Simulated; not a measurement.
In DFT-PBEsol with PAW potentials, PbS in the zinc blende structure (F-43m) relaxes to a = 6.543 Å. S has 4 nearest neighbours from 2.83 Å (tetrahedral); Pb has 4 nearest neighbours from 2.83 Å (tetrahedral). Its formation energy from the elements is -0.28 eV/atom, with no fitted shifts.

The Kohn–Sham gap is 0.63 eV (indirect). The valence maximum lies at W and the conduction minimum at X (3 equivalent valleys). The screened hybrid HSE06 puts the gap at 1.22 eV. Gap from PBEsol with spin–orbit coupling: 0.54 eV. Electrons at the band edge weigh 0.35, 0.35, 1.7 mₑ (principal values). The hole mass is 0.59, 0.59, 0.70 mₑ (principal values).

The bulk modulus is 38.9 GPa. The relaxed-ion elastic constants in GPa are C11 = 40.5, C12 = 38.1, C44 = -7.6. Perturbation theory gives ε∞ = 7.42. Letting the ions move raises it to ε0 = 11.8. Born charges are S -2.34, Pb +2.34 e. The phonon dispersion is unstable, down to 34i cm⁻¹. Without the LO–TO term the highest mode at Γ lies at 5.33 THz.

The start of the workflow was typed in or built on a structure type; neither database checked (COD, Materials Project) lists it. It is not the phase usual at ambient conditions (space group No. 225). The PBEsol relaxation kept the symmetry of its start. The references are the lowest solids computed at this level, not always the standard phases. Spin–orbit coupling is left out wherever it is not named.

Potentials: the earlier of the program's two PAW sets. The files were generated under PBE; for other functionals the program regenerates the frozen cores, and for LDA and PBEsol the local potential too.
